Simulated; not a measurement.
ZnF₂:
```yaml
crystal:
  lattice:
    - [4.71717, 0.00000, 0.00000]
    - [0.00000, 4.71717, 0.00000]
    - [0.00000, 0.00000, 3.12864]
  atoms:
    - { symbol: Zn, position: [0.00000, 0.00000, 0.00000] }
    - { symbol: Zn, position: [0.50000, 0.50000, 0.50000] }
    - { symbol: F, position: [0.30384, 0.30384, 0.00000] }
    - { symbol: F, position: [0.19616, 0.80384, 0.50000] }
    - { symbol: F, position: [0.69616, 0.69616, 0.00000] }
    - { symbol: F, position: [0.80384, 0.19616, 0.50000] }
```

Relaxed with PBEsol. Special points in fractions of this cell's reciprocal vectors: Γ (0.000, 0.000, 0.000); X (0.000, 0.500, 0.000); M (0.500, 0.500, 0.000); Z (0.000, 0.000, 0.500); R (0.000, 0.500, 0.500); A (0.500, 0.500, 0.500).

**Question.** List the band energies nearest the valence-band maximum at these points for PBEsol in a plane-wave PAW code.

**Answer.** In eV from the valence-band maximum; about four levels below and three above (degenerate sets whole), none deeper than 8.9 eV; points with the same levels are listed once.

| k | below | above |
|---|---|---|
| Γ | -1.11 -0.30 -0.30 0.00 | 3.45 9.31 9.55 9.55 |
| X | -0.63 -0.63 -0.38 -0.38 | 6.06 6.06 10.48 10.48 |
| M | -1.21 -1.21 -0.32 -0.32 | 6.99 6.99 9.11 9.11 |
| Z | -1.31 -1.31 -1.21 -1.21 | 8.24 8.24 11.82 11.82 |
| R | -1.29 -1.29 -0.04 -0.04 | 8.76 8.76 10.25 10.25 |
| A | -1.20 -1.20 -0.81 -0.81 | 8.06 8.06 11.38 11.38 |

Space group P4_2/mnm (rutile). The cell was relaxed with PBEsol under the symmetry of its start.

Potentials: the later of the program's two PAW sets.
